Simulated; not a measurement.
Ag2HgS4, settings compared

Input:

```yaml
crystal:
  lattice:
    - [0.0, 5.388514, 0.0]
    - [5.388514, 0.0, 0.0]
    - [2.694257, 2.694257, -5.414607]
  atoms:
    - { symbol: S, position: [0.4, 0.4, 0.74] }
    - { symbol: S, position: [0.6, 0.14, 0.26] }
    - { symbol: S, position: [0.86, 0.86, 0.74] }
    - { symbol: S, position: [0.14, 0.6, 0.26] }
    - { symbol: Ag, position: [0.75, 0.25, 0.5] }
    - { symbol: Ag, position: [0.25, 0.75, 0.5] }
    - { symbol: Hg, position: [0.0, 0.0, 0.0] }
  symmetry: { tolerance: 0.0003 }
kpoints:
  mp_grid: { grid: [4, 4, 4], shift: [0, 0, 0] }
magnetization:
  spin_polarized: false
scf:
  occupations: { method: fermi_dirac }
hamiltonian:
  pseudopotentials: { kind: paw }
  xc: pbe
basis:
  ecutwfc: 420
output:
  forces: true
  stress: true
  eigenvalues: true
```

Launch command:

```bash
dft run input.yaml --threads 1 --pin off --max-ram 2560MiB --backend cpu --events-out ev --progress --plain --runs-dir out
```

Origin of the cell: a known structure type with other elements, at an estimated volume, so it need not be a known compound.

The smearing width isn't typed, so it takes its default of 0.1 eV.

Output of this run (shortened):

```
Pseudopotentials: kind: paw
Pseudopotential: S, paw, valence charge 6, recommended cutoff 420 eV (normal), S.paw
Pseudopotential: Ag, paw, valence charge 19, recommended cutoff 420 eV (normal), Ag.paw
Pseudopotential: Hg, paw, valence charge 20, recommended cutoff 420 eV (normal), Hg.paw
Functional definition: PBE
  exchange = pbe_x(kappa = kappa, mu = beta*pi^2/3)
  correlation = pbe_c(beta = beta)
Crystal: 7 atoms, lattice volume = 157.219 Å³
Basis set: ecut = 420 eV, 3059 PW (Γ), exchange–correlation on 80×80×90 points (8 copies of the dense FFT grid, shifted against one another)
Bands: 50, of which v1, the nominal top of the filled ones, is band 41 counted from 1 (40 counted from 0)
Symmetry: 8 space group operations
Space group: I-42m (ITA 121), of the structure as read, at distance tolerance 1.6e-3 Å
[… 7 lines left out …]
Initial density: superposition of atomic densities (neutral atoms: chi_scale 0, normalization atom), corrected by the library's trained network
Functional: x = pbe(κ = 0.804, μ = 0.219515), c = pbe(β = 0.066725)
SCF iter   1: F=—  HF=-32600.012206 eV  Δρ=2.50e-3  dr2=8.15e-3  defer=20
SCF iter   2: F=—  HF=-32600.015247 eV  Δρ=1.04e-3  dr2=2.27e-3  defer=24
SCF iter   3: F=—  HF=-32600.014825 eV  Δρ=5.84e-4  dr2=6.82e-4  defer=24
SCF iter   4: F=—  HF=-32600.014699 eV  Δρ=2.78e-4  dr2=1.62e-4  defer=24
SCF iter   5: F=—  HF=-32600.014678 eV  Δρ=9.18e-5  dr2=2.34e-5  defer=24
SCF iter   6: F=—  HF=-32600.014709 eV  Δρ=3.89e-5  dr2=2.92e-6  defer=24
SCF iter   7: F=-32600.014708 eV  HF=-32600.014708 eV  Δρ=7.38e-6  dr2=7.88e-8
SCF 1 converged in 7 iterations: F = -32600.014708 eV  dr2 = 7.88e-8
SCF converged after 7 iterations
Free energy (F): -32600.014708 eV
Harris-Foulkes:  -32600.014708 eV  (|F-HF|=3.11e-8)
Internal energy: -32599.786196 eV  (E = F + TS)
E sigma→0 (E₀):  -32599.900452 eV
Entropy (-TS):   -0.228512 eV (-32.645 meV/atom)
Fermi energy:    7.787019 eV
--- Per-component energies (eV) ---
  E_band       = -1310.169716
  E_kinetic    = 2082.466161
  E_local      = -11027.166232  (includes V_loc(G=0)·N_el)
  E_nonlocal   = 344.323555
  E_hartree    = 4822.493589
  E_xc         = -977.351959
  E_vxc        = -1080.324367  (∫ρ·V_xc dr)
  E_paw        = -20144.310249  (= ΣΔE_a)
  E_vpaw       = -1274.454710  (= ΣTr[D̂ρ^β])
  E_aug_tail   = 0.001560  (compensation charges beyond the density's cutoff)
  E_ewald      = -7700.242620
  E_smearing   = -0.228512  (= −TS)
  Σ components = -32600.014708   (vs F -32600.014708, Δ=0.00e0)
--- Forces (eV/Å), atoms counted from 1 ---
  atom   1  S      0.347166     0.347166    -1.062946
  atom   2  S      0.347166    -0.347166     1.062946
  atom   3  S     -0.347166    -0.347166    -1.062946
  atom   4  S     -0.347166     0.347166     1.062946
  atom   5  Ag     0.000000    -0.000000     0.000000
  atom   6  Ag     0.000000    -0.000000     0.000000
  atom   7  Hg    -0.000000    -0.000000     0.000000
  max |Σ_I F_I| component: 2.22e-16 eV/Å
--- Stress (GPa, compression-positive) ---
        8.434058       0.000000       0.000000
        0.000000       8.434058       0.000000
        0.000000       0.000000       8.113742
  P = ⅓ Tr σ = 8.3273 GPa (83.273 kbar)
```

The same input was run again with these changes:

1. `crystal.symmetry` { tolerance: 0.0003 } → { detect: false }; `hamiltonian.hubbard` default → { sites: [{ species: Ag, l: d, u_eff: 5.0 }], double_counting: fll }; `scf.occupations.width` default → 0.01
2. `kpoints.mp_grid.shift` [0, 0, 0] → [0.5, 0.5, 0.5]
3. `crystal.symmetry` { tolerance: 0.0003 } → { detect: false }
4. `scf.max_iter` default → 2

| run | end | SCF iterations | P (GPa) | max force component (eV/Å) | moment (μB) | ΔE(σ→0) (meV/atom) |
| --- | --- | --- | --- | --- | --- | --- |
| base | converged | 7 | 8.33 | 1.063 | – | 0 |
| 1 | converged | 12 | 9.41 | 1.437 | – | – |
| 2 | converged | 7 | 8.20 | 0.988 | – | -10.96 |
| 3 | converged | 8 | 8.33 | 1.063 | – | 0.00 |
| 4 | SCF not converged | 2 | – | – | – | – |

Energies are compared only where functional, datasets, charge and starting cell are the same.

Caveats of the base run: no spin-orbit coupling, though heavy elements are present; the k mesh is coarse if the cell is a metal.

Run 2: the k mesh keeps only part of the crystal's symmetry.

Time of the base run: 3.9 s on 1 thread of Intel(R) Xeon(R) 6975P-C (Granite Rapids) (shared host), peak memory 0.46 GiB, from the program's own first density.
